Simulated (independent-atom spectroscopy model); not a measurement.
# X-ray reflectivity of AlN / SiO₂

Simulated: specular X-ray reflectivity by Parratt recursion with Névot-Croce roughness and Henke factors; no beam divergence or background; θ is the grazing angle of incidence, not 2θ. Photon energy 17479.3 eV; layers from the top.

| layer | density (g/cm³) | thickness (nm) | roughness of its top (nm) |
| --- | --- | --- | --- |
| AlN | 2.77 | 4.47 | 0.16 |
| SiO₂ | 2.2 | substrate | 0.77 |

```csv
θ (°),log₁₀ R
0.1,-0.20
0.15,-1.45
0.2,-1.98
0.25,-2.40
0.3,-2.79
0.35,-3.16
0.4,-3.49
0.45,-3.75
0.5,-3.92
0.55,-4.04
0.6,-4.15
0.65,-4.28
0.7,-4.42
0.75,-4.56
0.8,-4.71
0.85,-4.84
0.9,-4.95
0.95,-5.05
1,-5.14
1.05,-5.23
1.1,-5.32
1.15,-5.41
1.2,-5.50
1.25,-5.59
1.3,-5.67
1.35,-5.75
1.4,-5.83
1.45,-5.90
1.5,-5.98
1.55,-6.05
1.6,-6.12
1.65,-6.19
1.7,-6.26
1.75,-6.33
1.8,-6.40
1.85,-6.47
1.9,-6.53
1.95,-6.60
2,-6.67
2.05,-6.73
2.1,-6.79
2.15,-6.86
2.2,-6.92
2.25,-6.98
2.3,-7.05
2.35,-7.11
2.4,-7.17
2.45,-7.23
2.5,-7.29
2.55,-7.35
```

The reflectivity stays below one half from 0.15° on. Away from its ends the grid shows no minima deeper than 0.02 in log₁₀ R, and log₁₀ R is -7.4 at 2.55°.
